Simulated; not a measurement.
# Si as a free-standing sheet: computed properties

Si:
```yaml
crystal:
  lattice:
    - [2.45692, 0.00000, 0.00000]
    - [-1.22846, 2.12775, 0.00000]
    - [0.00000, 0.00000, 26.00000]
  atoms:
    - { symbol: Si, position: [0.00000, 0.00000, 0.50000] }
```
Free-standing layer in the xy plane with vacuum along z and no interaction between images.

Method: plane-wave PAW r²SCAN+D4. Lattice and atoms are relaxed at this level; other levels are named.

Structure:

```json
{
 "In-plane lattice": "a = 2.457 Å",
 "distance_between_the_outermost_nuclei": "0.00 Å"
}
```

Electronic structure:

```json
{
 "electronic_character": "metallic",
 "work_function": "4.56 eV"
}
```

Space group P6/mmm (flat triangular-type). The layer was typed in or built on a layer type; whether it exists free-standing was not checked. It is flat by the symmetry kept. The r²SCAN+D4 relaxation kept the symmetry of its start; whether a distortion lowers the energy is not shown.

Potentials: the later of the program's two PAW sets.
